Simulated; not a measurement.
One crystal and one scan (energy against volume) at two levels, PBE (plane waves to 420 eV, PAW, scalar-relativistic) and PBEsol (plane waves to 420 eV, PAW, scalar-relativistic), each from its own relaxed cell and on its own mesh. The cell shown is that of PBE.

hypothetical Ag (diamond)

```
Ag
1.0
    0.00000     3.10891     3.10891
    3.10891     0.00000     3.10891
    3.10891     3.10891     0.00000
Ag
2
Direct
  0.75000   0.75000   0.75000
  0.50000   0.50000   0.50000
```

E(V) scan at fixed shape, V₀ the volume above. Symmetry pins the atoms to their sites.

The energy includes the smearing's −TS. Ag was placed on the diamond prototype; in this space group it isn't among the measured cells at hand, so it is a hypothetical phase, unless it forms under other conditions; the measured ambient cells at hand have space group No. 225. Ag was relaxed with its symmetry unable to fall. Percentages come from the unrounded values. Both scans cover V/V₀ from 0.940 to 1.060.

| quantity | PBE | PBEsol | PBE − PBEsol |
|---|---|---|---|
| Lattice constant a (Å) | 6.218 | 6.038 | +0.180 (+3.0 %) |
| Pressure at the smallest volume (GPa) | 2.2 | 3.1 | -0.9 (-27 %) |
| Energy cost of the largest compression (meV/atom) | 12 | 15 | -3 |
| Energy cost of the largest expansion (meV/atom) | 9 | 11 | -2 |
| Bulk modulus B₀ (third-order Birch-Murnaghan fit) (GPa) | 30.2 | 41.6 | -11.4 (-28 %) |
| Pressure derivative B₀′ (fit) | 5.7 | 5.6 | +0.1 (+2 %) |
| Pressure for 5 % compression (fit) (GPa) | 1.8 | 2.5 | -0.7 (-27 %) |

PBE gives the higher value for: lattice constant a. PBE gives the lower value for: pressure at the smallest volume; energy cost of the largest compression; bulk modulus B₀; pressure for 5 % compression. Neither level is exact: the differences show how much the result hangs on the functional.

ΔE (meV/atom), each from the relaxed starting cell of its own level:

```tsv
V/V₀	PBE	PBEsol
0.940	12	15
0.955	6	8
0.970	3	3
0.985	1	1
1.000	0	0
1.015	1	1
1.030	2	3
1.045	5	7
1.060	9	11
```

(Under strain, the slope of the energy per volume gives the stress and its curvature an elastic modulus.)
